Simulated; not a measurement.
Input file for the program:

Input:
```yaml
crystal:
  lattice:
    - [2.2455907617, 1.2964924307, 3.8383265394]
    - [-2.2455907617, 1.2964924307, 3.8383265394]
    - [0.0, -2.5929848615, 3.8383265394]
  atoms:
    - { symbol: Bi, position: [0.2370418192, 0.2370418192, 0.2370418192] }
    - { symbol: Bi, position: [0.7629581808, 0.7629581808, 0.7629581808] }
kpoints:
  mp_grid: { grid: [11, 11, 11] }
basis: { xc_grid: 2 }
hamiltonian:
  xc: lda
  pseudopotentials: { paw: { folder: ./paw }, kind: paw }
scf:
  occupations: { method: gaussian, width: 0.1 }
relax:
  f_tol: 0.01
  max_steps: 60
  cell: { stress_tol: 0.008 }
output: { eigenvalues: true }
```

Output (shortened):

```
Pseudopotential: Bi, paw, valence charge 15
Functional definition: SPW92
Crystal: 2 atoms, lattice volume = 67.049 Å³
Basis set: ecut = 420 eV, 1309 PW (Γ), exchange–correlation on 64×64×64 points (8 copies of the dense FFT grid, shifted against one another)
Bands: 19, of which v1, the nominal top of the filled ones, is band 15 counted from 1 (14 counted from 0)
Symmetry: 12 space group operations
Space group: R-3m (ITA 166), of the structure as read, at distance tolerance 4.1e-5 Å
k-points: 146 of 1331
SCF 1 converged in 6 iterations: F = -24175.689130 eV  dr2 = 4.80e-8
relax step   1: F+E_penalty+E_count = -24175.68913008 eV  Δ(F+E_penalty+E_count) = +0.000e0 eV  max|allowed force component| = 7.402e-3 eV/Å  Δτ_max = 0.0000 Å  P = +0.018 GPa  Ω = 67.049 Å³  (6 SCF iters, dr2 threshold 1.00e-7 eV, accepted)
Crystal: 2 atoms, lattice volume = 67.079 Å³
SCF 2 converged in 6 iterations: F = -24175.689142 eV  dr2 = 8.70e-14
relax step   2: F+E_penalty+E_count = -24175.68914190 eV  Δ(F+E_penalty+E_count) = -1.182e-5 eV  max|allowed force component| = 1.245e-3 eV/Å  Δτ_max = 0.0011 Å  P = -0.030 GPa  Ω = 67.079 Å³  energy of the carried Pulay correction = -2.299e-6 eV  (6 SCF …
Crystal: 2 atoms, lattice volume = 67.050 Å³
Basis set: ecut = 420 eV, 1291 PW (Γ), exchange–correlation on 64×64×64 points (8 copies of the dense FFT grid, shifted against one another)
SCF 3 converged in 6 iterations: F = -24175.689151 eV  dr2 = 6.56e-14
relax step   3: F+E_penalty+E_count = -24175.68915068 eV  Δ(F+E_penalty+E_count) = -8.788e-6 eV  max|allowed force component| = 3.634e-4 eV/Å  Δτ_max = 0.0001 Å  P = -0.012 GPa  Ω = 67.050 Å³  energy of the carried Pulay correction = -2.631e-8 eV  (6 SCF …
Crystal: 2 atoms, lattice volume = 67.028 Å³
SCF 4 converged in 6 iterations: F = -24175.689154 eV  dr2 = 2.02e-14
relax step   4: F+E_penalty+E_count = -24175.68915368 eV  Δ(F+E_penalty+E_count) = -2.996e-6 eV  max|allowed force component| = 1.463e-4 eV/Å  Δτ_max = 0.0003 Å  P =  0.000 GPa  Ω = 67.028 Å³  energy of the carried Pulay correction = +1.741e-6 eV  (6 SCF …
Crystal: 2 atoms, lattice volume = 67.028 Å³
SCF 5 converged in 9 iterations: F = -24175.689151 eV  dr2 = 3.82e-19
relax step   5: F+E_penalty+E_count = -24175.68915076 eV  Δ(F+E_penalty+E_count) = +2.916e-6 eV  max|allowed force component| = 1.469e-4 eV/Å  Δτ_max = 0.0000 Å  P =  0.000 GPa  Ω = 67.028 Å³  stress off target by 3.48e-4 GPa  SCF on the basis re-selected at …
SCF converged after 9 iterations
Stability not checked: this state was not tested for a lower state beside it, because too few of the mixer's solves of this state at the end of the SCF gave a …
Free energy (F): -24175.689151 eV
Harris-Foulkes:  -24175.689151 eV  (|F-HF|=3.64e-12)
Internal energy: -24175.688364 eV  (E = F + TS)
E sigma→0 (E₀):  -24175.688757 eV
Entropy (-TS):   -0.000787 eV (-0.393 meV/atom)
Fermi energy:    10.121836 eV
--- Per-component energies (eV) ---
  E_band       = -205.689239
  E_kinetic    = 511.268651
  E_local      = -2643.931580  (includes V_loc(G=0)·N_el)
  E_nonlocal   = 825.192214
  E_hartree    = 980.825450
  E_xc         = -301.836653
  E_vxc        = -263.601585  (∫ρ·V_xc dr)
  E_paw        = -20705.234706  (= ΣΔE_a)
  E_vpaw       = -596.268286  (= ΣTr[D̂ρ^β])
  E_aug_tail   = 0.000447  (compensation charges beyond the density's cutoff)
  E_ewald      = -2841.962545
  E_core_change = -0.009642  (= ΣΔE_core)
  E_smearing   = -0.000787  (= −TS)
  E_closure    = 0.000000  (closes the sum)
  Σ components = -24175.689151   (vs F -24175.689151, Δ=0.00e0)
--- Forces (eV/Å), atoms counted from 1 ---
  atom   1  Bi     0.00000000     0.00000000     0.00014690
  atom   2  Bi     0.00000000     0.00000000    -0.00014690
  max |Σ_I F_I| component: 9.25e-18 eV/Å
--- Stress (GPa, compression-positive) ---
       -0.000348       0.000000       0.000000
        0.000000      -0.000348       0.000000
        0.000000       0.000000       0.000113
  P = ⅓ Tr σ = -0.0002 GPa (-0.002 kbar)
--- Band table (eV; the first three rows and the last of 146) ---
  k-point 0: bands = ["-12.7726", "-12.7726", "-12.5997", "-12.5997", "-12.5879", "-12.3892", "-12.3809", "-12.3809", "-12.2449", "-12.2449", "-3.2962", "2.7120", "8.5803", "8.8152", "8.8152", "12.9166", "13.2128", "13.2128", "15.6936"]
  k-point 1: bands = ["-12.7647", "-12.7636", "-12.5963", "-12.5946", "-12.5832", "-12.3934", "-12.3852", "-12.3842", "-12.2550", "-12.2534", "-3.2148", "2.5055", "8.6212", "8.8212", "8.8456", "12.7057", "12.8269", "12.9784", "15.3350"]
  k-point 2: bands = ["-12.7422", "-12.7373", "-12.5867", "-12.5798", "-12.5692", "-12.4071", "-12.3978", "-12.3929", "-12.2837", "-12.2777", "-2.9725", "1.9511", "8.6980", "8.8464", "8.9496", "11.9292", "12.3050", "12.4199", "15.1560"]
  k-point 145: bands = ["-12.6484", "-12.6453", "-12.5484", "-12.5456", "-12.5298", "-12.4429", "-12.4244", "-12.4233", "-12.3851", "-12.3839", "-1.7423", "-0.1536", "8.0787", "9.1836", "9.4965", "10.6823", "11.0576", "12.1530", "17.1493"]
--- Relaxed structure (4 steps of the walk, 4 accepted, 1 SCFs on fresh bases) ---
  F+E_penalty+E_count = -24175.68915076 eV   max|allowed force component| = 1.469e-4 eV/Å   (the final SCF, on the basis selected at the relaxed cell)
  cell:  # Å, volume = 67.0281 Å³
    - [2.2467586920327984, 1.2971667356326237, 3.8331309429225526]
    - [-2.2467586920327984, 1.2971667356326237, 3.8331309429225526]
    - [0.0, -2.5943334713151804, 3.8331309429056546]
  atoms:
    - { symbol: Bi, position: [0.2371728327366183, 0.2371728327366183, 0.2371728327366183] }
    - { symbol: Bi, position: [0.7628271672633817, 0.7628271672633817, 0.7628271672633816] }
```

Cost: roughly 60 core-seconds on shared cores.

The cell was relaxed with LDA under the symmetry of its start. Scalar-relativistic: spin–orbit coupling is off unless named, which matters more the heavier the elements.

Potentials: the earlier of the program's two PAW sets. The files were generated under PBE; for other functionals the program regenerates the frozen cores, and for LDA and PBEsol the local potential too.

The program is a plane-wave DFT code.
